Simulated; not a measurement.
An As vacancy in wurtzite AlAs, 95 atoms, charge +3

Computed with an electronic-structure code, DFT, PBEsol, PAW, plane waves.

Input:

```yaml
crystal:
  lattice:
    - [12.012285, 0.000000, 0.000000]
    - [0.000002, 13.870592, 0.000000]
    - [0.000000, 0.000000, 13.157770]
  atoms:
    - { symbol: Al, position: [0.002465, 0.167385, 0.000789] }
    - { symbol: Al, position: [0.002330, 0.169076, 0.501556] }
    - { symbol: Al, position: [0.332299, 0.165703, 0.001367] }
    - { symbol: Al, position: [0.329352, 0.164831, 0.502251] }
    - { symbol: Al, position: [0.167661, 0.419206, 0.001681] }
    - { symbol: Al, position: [0.164365, 0.418068, 0.500907] }
    - { symbol: Al, position: [0.000848, 0.666918, 0.000216] }
    - { symbol: Al, position: [0.000988, 0.665518, 0.501388] }
    - { symbol: Al, position: [0.666646, 0.168165, 0.000541] }
    - { symbol: Al, position: [0.667949, 0.167829, 0.496578] }
    - { symbol: Al, position: [0.501700, 0.413253, 0.999942] }
    - { symbol: Al, position: [0.499357, 0.416774, 0.498580] }
    - { symbol: Al, position: [0.334945, 0.667936, 0.999340] }
    - { symbol: Al, position: [0.332304, 0.664620, 0.500252] }
    - { symbol: Al, position: [0.166095, 0.918242, 0.996399] }
    - { symbol: Al, position: [0.164180, 0.914505, 0.497794] }
    - { symbol: Al, position: [0.832324, 0.415328, 0.001237] }
    - { symbol: Al, position: [0.833441, 0.416797, 0.497643] }
    - { symbol: Al, position: [0.664405, 0.669395, 0.998684] }
    - { symbol: Al, position: [0.666774, 0.663979, 0.499811] }
    - { symbol: Al, position: [0.500215, 0.918327, 0.003159] }
    - { symbol: Al, position: [0.496624, 0.916172, 0.498910] }
    - { symbol: Al, position: [0.833803, 0.914928, 0.000408] }
    - { symbol: Al, position: [0.833527, 0.916482, 0.497955] }
    - { symbol: Al, position: [0.167135, 0.083967, 0.249695] }
    - { symbol: Al, position: [0.167997, 0.084489, 0.749020] }
    - { symbol: Al, position: [0.999278, 0.335004, 0.250984] }
    - { symbol: Al, position: [0.000839, 0.333330, 0.750655] }
    - { symbol: Al, position: [0.501524, 0.082886, 0.248277] }
    - { symbol: Al, position: [0.501425, 0.082823, 0.749409] }
    - { symbol: Al, position: [0.333303, 0.334135, 0.249631] }
    - { symbol: Al, position: [0.333019, 0.335229, 0.749702] }
    - { symbol: Al, position: [0.164865, 0.582343, 0.253636] }
    - { symbol: Al, position: [0.168954, 0.581635, 0.749220] }
    - { symbol: Al, position: [0.000743, 0.833242, 0.249427] }
    - { symbol: Al, position: [0.001510, 0.833457, 0.749515] }
    - { symbol: Al, position: [0.834826, 0.081942, 0.248717] }
    - { symbol: Al, position: [0.832779, 0.082274, 0.749348] }
    - { symbol: Al, position: [0.666348, 0.333261, 0.250307] }
    - { symbol: Al, position: [0.662317, 0.334770, 0.751103] }
    - { symbol: Al, position: [0.499156, 0.582569, 0.249962] }
    - { symbol: Al, position: [0.498214, 0.583200, 0.749008] }
    - { symbol: Al, position: [0.332585, 0.833331, 0.250500] }
    - { symbol: Al, position: [0.331958, 0.833833, 0.751055] }
    - { symbol: Al, position: [0.833032, 0.582870, 0.250450] }
    - { symbol: Al, position: [0.837099, 0.583686, 0.748307] }
    - { symbol: Al, position: [0.665335, 0.834945, 0.247087] }
    - { symbol: Al, position: [0.667588, 0.834680, 0.748177] }
    - { symbol: As, position: [0.002685, 0.165966, 0.190884] }
    - { symbol: As, position: [0.998697, 0.165827, 0.684668] }
    - { symbol: As, position: [0.333439, 0.166496, 0.186876] }
    - { symbol: As, position: [0.333377, 0.165461, 0.685993] }
    - { symbol: As, position: [0.166160, 0.413497, 0.186818] }
    - { symbol: As, position: [0.164829, 0.414567, 0.685955] }
    - { symbol: As, position: [0.997848, 0.666238, 0.185707] }
    - { symbol: As, position: [0.001727, 0.666784, 0.686680] }
    - { symbol: As, position: [0.665759, 0.165173, 0.187926] }
    - { symbol: As, position: [0.667323, 0.165991, 0.689099] }
    - { symbol: As, position: [0.502599, 0.414599, 0.187057] }
    - { symbol: As, position: [0.500170, 0.415065, 0.684641] }
    - { symbol: As, position: [0.333481, 0.667052, 0.187585] }
    - { symbol: As, position: [0.333176, 0.665837, 0.689285] }
    - { symbol: As, position: [0.167991, 0.914679, 0.185540] }
    - { symbol: As, position: [0.167230, 0.917084, 0.686490] }
    - { symbol: As, position: [0.830052, 0.417025, 0.186930] }
    - { symbol: As, position: [0.831436, 0.418569, 0.683304] }
    - { symbol: As, position: [0.668324, 0.667483, 0.188517] }
    - { symbol: As, position: [0.666089, 0.666961, 0.689141] }
    - { symbol: As, position: [0.501560, 0.917468, 0.188907] }
    - { symbol: As, position: [0.498457, 0.917741, 0.685669] }
    - { symbol: As, position: [0.832931, 0.913570, 0.187951] }
    - { symbol: As, position: [0.833897, 0.917877, 0.688193] }
    - { symbol: As, position: [0.166612, 0.082607, 0.437536] }
    - { symbol: As, position: [0.164759, 0.084063, 0.936953] }
    - { symbol: As, position: [0.999939, 0.334928, 0.438734] }
    - { symbol: As, position: [0.001296, 0.335034, 0.938217] }
    - { symbol: As, position: [0.498072, 0.084537, 0.439523] }
    - { symbol: As, position: [0.498923, 0.083376, 0.939521] }
    - { symbol: As, position: [0.333830, 0.334704, 0.437280] }
    - { symbol: As, position: [0.330273, 0.332300, 0.936720] }
    - { symbol: As, position: [0.169842, 0.583706, 0.434091] }
    - { symbol: As, position: [0.168759, 0.581607, 0.939606] }
    - { symbol: As, position: [0.002183, 0.833214, 0.436038] }
    - { symbol: As, position: [0.001031, 0.831944, 0.937421] }
    - { symbol: As, position: [0.835457, 0.083560, 0.435692] }
    - { symbol: As, position: [0.831335, 0.084311, 0.936763] }
    - { symbol: As, position: [0.664326, 0.333802, 0.439599] }
    - { symbol: As, position: [0.670645, 0.336492, 0.939248] }
    - { symbol: As, position: [0.501918, 0.584356, 0.938846] }
    - { symbol: As, position: [0.334504, 0.832517, 0.436100] }
    - { symbol: As, position: [0.332974, 0.832488, 0.938060] }
    - { symbol: As, position: [0.835270, 0.582107, 0.437120] }
    - { symbol: As, position: [0.831518, 0.582536, 0.937506] }
    - { symbol: As, position: [0.665225, 0.833862, 0.435173] }
    - { symbol: As, position: [0.668045, 0.832330, 0.937073] }
  symmetry: { detect: false }
kpoints:
  mp_grid: { grid: [1, 1, 1], shift: [0.25, 0.25, 0.25] }
hamiltonian:
  xc: pbesol
total_charge: 3
scf:
  occupations: { method: fermi_dirac, width: 0.01 }
relax:
  f_tol: 0.03
  max_steps: 80
  escape_saddle: false
  adjacent_minimum: "off"
output:
  forces: true
  eigenvalues: true
  populations: true
  charged_corrections: { epsilon: 10 }
```

Launch command:

```sh
dft run in.yaml --threads 11 --pin off --max-ram 161500MiB --runs-dir r --events-out ev --progress --plain --backend cuda --devices 0, --max-vram 75GiB
```

The program printed, less machine lines and repeats, with […] for rows cut from tables:

```
Pseudopotentials: kind: paw
Functional definition: PBEsol
  exchange = pbesol_x
  correlation = pbesol_c
Crystal: 95 atoms, lattice volume = 2192.315 Å³
Basis set: ecut = 420 eV, 42789 PW (Γ), exchange–correlation on 162×192×180 points (8 copies of the dense FFT grid, shifted against one another)
Bands: 518, of which v1, the nominal top of the filled ones, is band 423 counted from 1 (422 counted from 0)
Symmetry: 1 space group operations
k-points: 1
Non-local potential: Al, projectors of the file, l = 0: 2, l = 1: 2, l = 2: 1
Non-local potential: As, projectors of the file, l = 0: 2, l = 1: 2, l = 2: 3, l = 3: 1
[…]
Initial density: superposition of atomic densities (neutral atoms scaled as one to the charged cell's electrons: chi_scale 0, normalization atom), corrected by the library's trained network
Initial wavefunctions: pseudopotential atomic-orbital guess
Functional: x = pbesol(κ = 0.804, μ = 0.12345679012345678), c = pbesol(β = 0.046)
SCF iter   1: F=—  HF=-251447.613439 eV  |F-HF|=—  |Δ(HF+E_count)|=         —  Δρ=8.48e-3  dr2=8.46e0  ethr=1.77e-3  ⟨swp⟩=6.0  Hψ=1987  notcnv=0  defer=50
[…]
SCF iter   2: F=—  HF=-251446.712374 eV  |F-HF|=—  |Δ(HF+E_count)|=   9.01e-1  Δρ=4.24e-3  dr2=1.74e0  ethr=1.00e-3  ⟨swp⟩=3.0  Hψ=610  notcnv=0  defer=87
[…]
SCF 1 converged in 8 iterations: F = -251446.390528 eV  dr2 = 2.13e-5
[…]
relax step   1: F+E_penalty+E_count = -251446.39052819 eV  Δ(F+E_penalty+E_count) = +0.000e0 eV  max|allowed force component| = 9.477e-1 eV/Å  Δτ_max = 0.0000 Å  (8 SCF iters, dr2 threshold 2.25e-5 eV, accepted)
Initial density: handed on by an earlier stage of this run
Initial wavefunctions: those handed on with the density
[…]
[…]
SCF 2 converged in 6 iterations: F = -251447.015929 eV  dr2 = 1.42e-5
[…]
relax step   2: F+E_penalty+E_count = -251447.01592923 eV  Δ(F+E_penalty+E_count) = -6.254e-1 eV  max|allowed force component| = 1.952e-1 eV/Å  Δτ_max = 0.0797 Å  (6 SCF iters, dr2 threshold 5.61e-5 eV, accepted)
[…]
preconditioner: auto → Resta (q_TF=auto, 2.328 Å⁻¹)  ε∞=4.5  [insulator: Δε(μ)=0.172 eV  Ē_g=8.214 eV  σ=0.010 eV  W_gap=1.00  n_scr=466 (ndim 8)  ℏωp=15.4 eV  f_vac=0.014  D(μ)=0.07/eV (n_scr^D=0)  ε∞_Penn≈4.5]
[…]
SCF 3 converged in 6 iterations: F = -251447.058716 eV  dr2 = 1.34e-6
relax step   3: F+E_penalty+E_count = -251447.05871645 eV  Δ(F+E_penalty+E_count) = -4.279e-2 eV  max|allowed force component| = 5.198e-2 eV/Å  Δτ_max = 0.0538 Å  (6 SCF iters, dr2 threshold 2.38e-6 eV, accepted)
[…]
preconditioner: auto → Resta (q_TF=auto, 2.328 Å⁻¹)  ε∞=4.5  [insulator: Δε(μ)=0.175 eV  Ē_g=8.210 eV  σ=0.010 eV  W_gap=1.00  n_scr=466 (ndim 8)  ℏωp=15.4 eV  f_vac=0.014  D(μ)=0.06/eV (n_scr^D=0)  ε∞_Penn≈4.5]
[…]
SCF iter   6: F=—  HF=-251447.062527 eV  |F-HF|=—  |Δ(HF+E_count)|=   8.29e-8  Δρ=1.70e-6  dr2=1.41e-7  ethr=1.12e-10  ⟨swp⟩=2.0  Hψ=854  notcnv=0  defer=87
SCF iter   7: F=-251447.062527 eV  HF=-251447.062527 eV  |F-HF|=1.92e-9  |Δ(HF+E_count)|=   2.60e-8  Δρ=6.10e-7  dr2=1.81e-8  ethr=1.18e-11  ⟨swp⟩=9.0  Hψ=2019  notcnv=0
SCF 4 converged in 7 iterations: F = -251447.062527 eV  dr2 = 1.81e-8
relax step   4: F+E_penalty+E_count = -251447.06252744 eV  Δ(F+E_penalty+E_count) = -3.811e-3 eV  max|allowed force component| = 2.833e-2 eV/Å  Δτ_max = 0.0195 Å  (7 SCF iters, accepted)
SCF converged after 7 iterations
Free energy (F): -251447.062527 eV
Harris-Foulkes:  -251447.062527 eV  (|F-HF|=1.92e-9)
Internal energy: -251447.062463 eV  (E = F + TS)
E sigma→0 (E₀):  -251447.062495 eV
Entropy (-TS):   -0.000064 eV (-0.001 meV/atom)
Fermi energy:    5.893511 eV
--- Per-component energies (eV) ---
  E_band       = -12817.300457
  E_kinetic    = 5918.593400
  E_local      = -101272.517691  (includes V_loc(G=0)·N_el)
  E_nonlocal   = -30902.918101
  E_hartree    = 53931.431424
  E_xc         = -5545.668998
  E_vxc        = -5070.553589  (∫ρ·V_xc dr)
  E_paw        = -106120.708568  (= ΣΔE_a)
  E_vpaw       = 10647.231667  (= ΣTr[D̂ρ^β])
  E_aug_tail   = 0.000256  (compensation charges beyond the density's cutoff)
  E_ewald      = -67501.615007
  E_core_change = 46.340821  (= ΣΔE_core)
  E_smearing   = -0.000064  (= −TS)
  E_closure    = 0.000000  (closes the sum)
  E_deformation_potential = 38.082558  (in the stress; not in F)
  Σ components = -251447.062527   (vs F -251447.062527, Δ=0.00e0)
--- Forces (eV/Å), atoms counted from 1 ---
  atom   1  Al     0.00342887    -0.00421882    -0.00060780
  atom   2  Al     0.00306980     0.00357224    -0.00150048
  atom   3  Al     0.00262074     0.00082011    -0.00197630
  atom   4  Al    -0.00246358     0.00127094     0.00324440
  atom   5  Al     0.00104048     0.00840751    -0.00177205
  atom   6  Al    -0.00374733    -0.00276951     0.00395206
  atom   7  Al     0.00129928     0.00653303    -0.00169893
  atom   8  Al    -0.00258572     0.00465544     0.00406115
[…]
  atom  89  As     0.00064593     0.00782929     0.00188723
  atom  90  As     0.01127675    -0.00417998     0.00279264
  atom  91  As    -0.00157397    -0.00276223     0.00086968
  atom  92  As     0.00103026    -0.00018007     0.00415690
  atom  93  As     0.00146752    -0.00402861     0.00465286
  atom  94  As     0.00004265    -0.00518834     0.00400908
  atom  95  As     0.00235317    -0.00924320     0.00509590
  max |Σ_I F_I| component: 9.19e-6 eV/Å
--- Charged-cell corrections in eV (Makov–Payne, q = +3.000 e, ε = 10.000) ---
  F (periodic)     = -251447.062527  (uncorrected; the corrections below are reported, never added to it)
  E_corr1          = +1.407633  (monopole, q²α_M/2εL)
  F Makov-Payne    = -251445.654894  (F + E_corr1; no measured alignment; for a localised charge, not one spread in a band: unchecked)
--- Band table (eV) ---
  k-point 0: bands = ["-28.5196", "-28.5100", "-28.5069", "-28.4994", "-28.4972", "-28.4945", "-28.4914", "-28.4862", "-28.4857", "-28.4853", "-28.4828", "-28.4803", "-28.4800", "-28.4791", "-28.4773", "-28.4756", "-28.4744", "-28.4743", "-28.4726", "-28.4723", "-28.4697", "-28.4680", "-28.4676", "-28.4676", "-28.4659", "-28.4649", "-28.4634", "-28.4590", "-28.4590", "-28.4587", "-28.4582", "-28.4 …
--- Relaxed structure (4 steps of the walk, 4 accepted, 0 SCFs on fresh bases) ---
  F+E_penalty+E_count = -251447.06252744 eV   max|allowed force component| = 2.833e-2 eV/Å
  atoms:
    - { symbol: Al, position: [-0.002204970554455467, 0.1656861870166507, 0.0001723342215611235] }
    - { symbol: Al, position: [-0.0009189629512271492, 0.16409969406611885, 0.4991432967575375] }
    - { symbol: Al, position: [0.331394768709646, 0.16721288015827845, -0.00011348217250974229] }
    - { symbol: Al, position: [0.33412176192398385, 0.16903305378836503, 0.4999452695955215] }
    - { symbol: Al, position: [0.16519438626898428, 0.41648011566917054, -0.0013120848547593642] }
    - { symbol: Al, position: [0.16504242554249082, 0.41646659152391896, 0.5000883082842125] }
    - { symbol: Al, position: [-0.0017144119341276453, 0.6658396174517681, -0.00042377430489115255] }
    - { symbol: Al, position: [-0.0011577019704381822, 0.667716054298718, 0.5009616127707766] }
    - { symbol: Al, position: [0.6645801780992733, 0.16681363765620794, 0.00014787848636724945] }
    - { symbol: Al, position: [0.6639810343244873, 0.16857394605475473, 0.5001884441853167] }
    - { symbol: Al, position: [0.4986888775233546, 0.4179871393242269, 1.0036710781882971] }
    - { symbol: Al, position: [0.5002873675799872, 0.42533007798836303, 0.4964350002595898] }
    - { symbol: Al, position: [0.3326556794262478, 0.6656045109304402, 1.0035225868429583] }
    - { symbol: Al, position: [0.34061808688963974, 0.662192086223975, 0.49587387539732125] }
    - { symbol: Al, position: [0.16500049893537064, 0.9162480351415352, 1.00025842685661] }
    - { symbol: Al, position: [0.16704987560913942, 0.9146567759099842, 0.500476921634173] }
    - { symbol: Al, position: [0.8315042447452338, 0.416290537455586, -0.0008403958134896418] }
    - { symbol: Al, position: [0.8344441361660722, 0.4150712419745559, 0.500450569855229] }
    - { symbol: Al, position: [0.663607155971955, 0.6655008810301887, 1.0043687713383875] }
    - { symbol: Al, position: [0.6587708906303108, 0.6611874890078843, 0.49523556355449777] }
    - { symbol: Al, position: [0.49749515565286045, 0.9160789182273066, -0.0006220121306350894] }
    - { symbol: Al, position: [0.4982029210671963, 0.9175620869938245, 0.5008490981931759] }
    - { symbol: Al, position: [0.8304161790094369, 0.9159340227444067, 0.0003624089624977569] }
    - { symbol: Al, position: [0.830244435412052, 0.9145825030833987, 0.500516483824062] }
    - { symbol: Al, position: [0.16835189950992765, 0.08347009131991139, 0.25051793627004637] }
    - { symbol: Al, position: [0.16874019034911344, 0.0834730198557761, 0.7495409516959092] }
    - { symbol: Al, position: [1.001926171530317, 0.3327610885332825, 0.24948508830080035] }
    - { symbol: Al, position: [0.0020993529698777125, 0.33230776577209825, 0.7500587255743908] }
    - { symbol: Al, position: [0.5010880733239796, 0.08399233245680642, 0.2498794851646597] }
    - { symbol: Al, position: [0.5015368424202356, 0.08434496639666647, 0.7501533684369165] }
    - { symbol: Al, position: [0.333891227624252, 0.3339285258577007, 0.25012875112228494] }
    - { symbol: Al, position: [0.33590387372635494, 0.3349654512194998, 0.7486234879942247] }
    - { symbol: Al, position: [0.1670612217122947, 0.5827952937848591, 0.2504724519683701] }
    - { symbol: Al, position: [0.16922527807345208, 0.5834254229949751, 0.748241768712808] }
    - { symbol: Al, position: [0.0008875180768955086, 0.8335898378853557, 0.2502489633224117] }
    - { symbol: Al, position: [0.0011297996533615928, 0.833624306819767, 0.750313007823228] }
    - { symbol: Al, position: [0.834084484959129, 0.0831835983604171, 0.250590055452372] }
    - { symbol: Al, position: [0.8342515257151604, 0.08334317313281144, 0.7495680181757178] }
    - { symbol: Al, position: [0.6696924188104598, 0.333206294051549, 0.2503411364447699] }
    - { symbol: Al, position: [0.6676577988988158, 0.3346737218221452, 0.7491799337210409] }
    - { symbol: Al, position: [0.5009527392444748, 0.5837732085274048, 0.26007616736574385] }
    - { symbol: Al, position: [0.5014569933582712, 0.5841236299568321, 0.7529746783188482] }
    - { symbol: Al, position: [0.3345468922345209, 0.8346193807377182, 0.25041612069544233] }
    - { symbol: Al, position: [0.3350122937188191, 0.83231180619522, 0.7491347089849463] }
    - { symbol: Al, position: [0.8361383662751533, 0.5822448229196328, 0.25026010350475336] }
    - { symbol: Al, position: [0.8337511842643391, 0.5833829211405513, 0.7491911440204266] }
    - { symbol: Al, position: [0.6666305405791524, 0.8347672306304572, 0.2508667864794773] }
    - { symbol: Al, position: [0.6668531193500181, 0.8323450538759044, 0.7491242499297728] }
    - { symbol: As, position: [0.00040222112235798623, 0.16590837496351596, 0.1866518414758392] }
    - { symbol: As, position: [1.000798875654328, 0.16582686772362565, 0.6859845175349478] }
    - { symbol: As, position: [0.3337638256736321, 0.16750238407463708, 0.18649180311389013] }
    - { symbol: As, position: [0.3344767543570714, 0.16801150766856315, 0.6866688430405025] }
    - { symbol: As, position: [0.1670855570558715, 0.4167378290560844, 0.18527944970836366] }
    - { symbol: As, position: [0.16734819044514904, 0.41636271100746, 0.6868033894852488] }
    - { symbol: As, position: [1.0008760717705827, 0.6667073879924471, 0.18642278548721966] }
    - { symbol: As, position: [0.0008274276227772373, 0.6665222339620067, 0.6875435198137183] }
    - { symbol: As, position: [0.6672779772801958, 0.16701469205547362, 0.1866595787134359] }
    - { symbol: As, position: [0.667303997655923, 0.16783153893719754, 0.6867654658439799] }
    - { symbol: As, position: [0.5013854923382219, 0.41857544028755717, 0.1924523345553407] }
    - { symbol: As, position: [0.5015142651456955, 0.42037063953863896, 0.6838290638989701] }
    - { symbol: As, position: [0.3353808225375717, 0.6660422215631625, 0.192352241498543] }
    - { symbol: As, position: [0.33712526086268924, 0.6653301204325426, 0.6833016537288635] }
    - { symbol: As, position: [0.16704058678483805, 0.9166702621458378, 0.18687859856962183] }
    - { symbol: As, position: [0.16775725853946213, 0.9162884962745229, 0.6871222351613364] }
    - { symbol: As, position: [0.8348498475338958, 0.41623286066578497, 0.1855777217719003] }
    - { symbol: As, position: [0.8351785507913976, 0.4162536451689825, 0.6871330644291378] }
    - { symbol: As, position: [0.6663465145499637, 0.6660363167791582, 0.1932622168892955] }
    - { symbol: As, position: [0.665178681637215, 0.6650048452831115, 0.682955569078516] }
    - { symbol: As, position: [0.4999438012163985, 0.9172851323891167, 0.1859194688436824] }
    - { symbol: As, position: [0.5003052356815597, 0.9173978859209514, 0.6875637878005763] }
    - { symbol: As, position: [0.8331849074103037, 0.9163167652827916, 0.18701654852106442] }
    - { symbol: As, position: [0.8331187758313037, 0.9159137193355763, 0.6872233097688757] }
    - { symbol: As, position: [0.16869329310563705, 0.08253833581068008, 0.4372666537043034] }
    - { symbol: As, position: [0.1662211184364741, 0.0831071088365721, 0.9362482572621429] }
    - { symbol: As, position: [1.000500675701023, 0.33153364411881425, 0.4361910608849601] }
    - { symbol: As, position: [-0.0005975507447213962, 0.33270262971736536, 0.9363731509315453] }
    - { symbol: As, position: [0.49938880333208185, 0.08373494546260853, 0.43646613185517374] }
    - { symbol: As, position: [0.49907274726130724, 0.08307885522820108, 0.9366696548755103] }
    - { symbol: As, position: [0.3345830354284649, 0.3379927372675729, 0.4365533616380131] }
    - { symbol: As, position: [0.3345874278342184, 0.33425569066156513, 0.9362933233598396] }
    - { symbol: As, position: [0.16842976131907217, 0.583424692028854, 0.43719384859336613] }
    - { symbol: As, position: [0.16715120613433695, 0.5840643100284554, 0.935841121769334] }
    - { symbol: As, position: [-0.0009839072782616468, 0.8338569929305187, 0.4368813226638221] }
    - { symbol: As, position: [-0.0012801233897206756, 0.8333200542075446, 0.9370624630979169] }
    - { symbol: As, position: [0.8303223760213054, 0.08262605144504374, 0.4373216285968795] }
    - { symbol: As, position: [0.831836830226858, 0.0827049503037089, 0.936330527833083] }
    - { symbol: As, position: [0.6654873722936578, 0.336969163040727, 0.4367898102661129] }
    - { symbol: As, position: [0.6643182363871543, 0.33393664541412527, 0.9368809914089646] }
    - { symbol: As, position: [0.49904261690027385, 0.5833569867782459, 0.9390241555106417] }
    - { symbol: As, position: [0.33534502607527816, 0.8302201663026914, 0.4368730198649475] }
    - { symbol: As, position: [0.3320938984885178, 0.8314224606010722, 0.9368046246838715] }
    - { symbol: As, position: [0.831503950046841, 0.5813593048542862, 0.4367098663811673] }
    - { symbol: As, position: [0.8308752723149149, 0.5840283996171441, 0.9368856948687896] }
    - { symbol: As, position: [0.6620312384780531, 0.8302305686517047, 0.43715728551148403] }
    - { symbol: As, position: [0.6651309776729778, 0.8313194002167839, 0.9367957662940949] }
--- Löwdin populations: 95 sites ---
  site symbol       q [e]
     0     Al      2.5768
     1     Al      2.5763
[…]
    93     As     15.3062
    94     As     15.3046
  spilling = 0.002827 (of n_electrons = 846.000000)
```

Absolute energies hang on the potentials; compare differences alone.

One k point and one spin start were run, so the state needn't be the lowest, and an added charge can sit in a band of the host.

Time: 8.9 s of wall time on one NVIDIA H100 with 11 processor threads, on a host shared with other runs; peak host memory 1.7 GiB.
